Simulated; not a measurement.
# Al3Ru4: a first pass over candidate cells

These are results of an electronic-structure code, DFT PBE, scalar-relativistic, plane waves, PAW, not measurements. The screen uses 420 eV, coarse Γ-centred meshes (up to 0.6 Å⁻¹ on the start cell), Gaussian smearing of 0.2 eV, tolerances of 0.08 eV/Å and 0.8 GPa and 16 steps at most, with the symmetry of each start kept. No spin polarisation. Energies are free energies per atom, good to about 0.1 eV/atom between metallic cells, end volumes are rough, and groups of ends are read at 0.1 Å.

The candidates are structure types from databases with the species swapped, cells proposed by chemical analogy and random cells on Wyckoff sites, with guessed sizes.

| # | made from | sites | V start (Å³/atom) |
| --- | --- | --- | --- |
| 1 | Ge3As4 cell (P-43m) | Al 3d; Ru 4e | 15.3 |
| 2 | Nb3S4 cell (P-3m1) | Al 2c, 1b; Ru 2d, 2d | 12.5 |
| 3 | proposed by analogy (Im-3m) | Al 6b; Ru 8c | 13.7 |
| 4 | random sites (P-4m2) | Al 2g, 1b; Ru 1c, 2g, 1d | 14.7 |
| 5 | Zr3S4 cell (Cmmm) | Al 4f, 2a; Ru 4h, 4i | 13.6 |
| 6 | proposed by analogy (I4/mmm) | Al 2a, 4e; Ru 4e, 4e | 13.7 |
| 7 | random sites (P6/mmm) | Al 3f; Ru 2d, 1a, 1b | 17.4 |
| 8 | random sites (P4/mmm) | Al 1b, 2f; Ru 4i | 13.9 |
| 9 | proposed by analogy (R-3m) | Al 6c, 3a; Ru 6c, 6c | 13.7 |
| 10 | random sites (Im-3m) | Al 6b; Ru 8c | 13.8 |
| 11 | random sites (P6/mmm) | Al 3g; Ru 2c, 2d | 14.4 |
| 12 | Zr4Al3 cell (P6/mmm) | Al 3f; Ru 2e, 2d | 17.3 |
| 13 | W3N4 cell (Pm-3m) | Al 3c; Ru 1b, 3d | 11.6 |
| 14 | random sites (P6/mmm) | Al 2c, 1b; Ru 4h | 16.1 |
| 15 | random sites (P6mm) | Al 3c; Ru 1a, 1a, 2b | 13.7 |
| 16 | proposed by analogy (P6/mmm) | Al 3f; Ru 2e, 2d | 13.7 |
| 17 | random sites (P6/mmm) | Al 3f; Ru 4h | 16.7 |
| 18 | random sites (P6/mmm) | Al 3f; Ru 2d, 2c | 16.0 |
| 19 | random sites (Pm-3m) | Al 3d; Ru 3c, 1b | 17.4 |
| 20 | random sites (I4/mmm) | Al 4e, 2b; Ru 8f | 14.2 |
| 21 | proposed by analogy (I-43d) | Al 12a; Ru 16c | 13.7 |

Q: What does the screen give?

A: The lowest end has space group I4/mmm (No. 139) and 13.6 Å³/atom; only candidate 6 reaches it. The lowest start before relaxing, candidate 6, is that one. 1 other end lies within 0.1 eV/atom of it, so the top isn't resolved yet.

```
 #  E start (eV/atom)  E end (eV/atom)  end group  V end (Å³/atom)       finished  same end as
 6               0.03             0.00     I4/mmm             13.6            yes            -
 9               0.11             0.09       R-3m             13.7            yes            -
 2               1.39             0.20      P-3m1             14.1            yes            -
21               0.39             0.35      I-43d             14.5            yes            -
10               0.47             0.43      Im-3m             14.8            yes            -
 3               0.48             0.43      Im-3m             14.9            yes           10
15               5.08             0.47     P6/mmm             13.4  stopped early            -
 4               1.20             0.51      P-4m2             14.9            yes            -
 5               1.23             0.51       Cmmm             15.2            yes            -
16               0.59             0.54     P6/mmm             14.3            yes            -
12               0.87             0.57     P6/mmm             14.2            yes           16
 7               2.15             0.68     P6/mmm             14.7            yes            -
14               1.38             0.93     P6/mmm             18.0            yes            -
 8               2.50             1.03     P4/mmm             16.5            yes            -
19               1.05             1.05      Pm-3m             17.9            yes            -
13               2.13             1.10      Pm-3m             16.3            yes            -
17               2.01             1.28     P6/mmm             19.7            yes            -
 1               2.17             1.41      P-43m             18.2            yes            -
20               2.92             1.86     I4/mmm             19.6            yes            -
18               8.84             1.90     P6/mmm             37.7            yes            -
11              11.12             1.90     P6/mmm             37.7            yes           18
```

Energies count from the lowest end; groups are read at 0.1 Å. Cells stopped early, at the step cap or the time limit, are upper bounds. Ends are matched loosely, so a merged end can be a slightly distorted copy, and ends listed apart can be strained forms of one structure.

The runs shown took about 12 CPU minutes on Arm Neoverse V2, a shared host. Some types were kept out of the candidates beforehand, so the set may lack a known form.
